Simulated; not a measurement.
PtSe₂:
```
CELL_PARAMETERS angstrom
      5.73743     0.00000     0.00000
      0.00000     5.90471     0.00000
      0.00000     0.00000    29.00000
ATOMIC_POSITIONS crystal
  Pt 0.00000 0.00000 0.50000
  Pt 0.50000 0.50000 0.50000
  Se 0.11265 0.37809 0.47416
  Se 0.88735 0.62191 0.52584
  Se 0.38735 0.87809 0.47416
  Se 0.61265 0.12191 0.52584
```
The layer is periodic in x and y and isolated along z.

In-plane strain on the PBE-relaxed layer, atoms relaxed; plane-wave PAW PBE. Strained cells keep their symmetry and size, so buckling under compression is not allowed; words on stability below refer to the unstrained layer.

| strain x / y (%) | ΔE (meV/atom) | tension xx (N/m) | tension yy (N/m) | thickness (Å) |
|---|---|---|---|---|
| -4 / -4 | 36.0 | -1.97 | -3.32 | 1.71 |
| -2 / -2 | 9.1 | -1.01 | -1.61 | 1.60 |
| -1 / 0 | 0.9 | -0.49 | -0.03 | 1.53 |
| 0 / -1 | 1.4 | -0.03 | -0.77 | 1.52 |
| 0 / 0 | 0.0 | 0.00 | 0.00 | 1.50 |
| 0 / 1 | 1.3 | 0.02 | 0.73 | 1.47 |
| 1 / 0 | 0.8 | 0.48 | 0.03 | 1.47 |
| 2 / 2 | 9.0 | 1.04 | 1.49 | 1.40 |
| 4 / 4 | 36.4 | 2.11 | 2.86 | 1.30 |

Space group P2_1/c (puckered pentagonal (PdSe2)-type). The layer was typed in or built on a layer type; whether it exists free-standing was not checked. Symmetry was held in the PBE relaxation; its stability against distortions is not shown here. No spin polarisation was allowed. Scalar-relativistic: spin–orbit coupling is off unless named, which matters more the heavier the elements.

Potentials: the later of the program's two PAW sets.
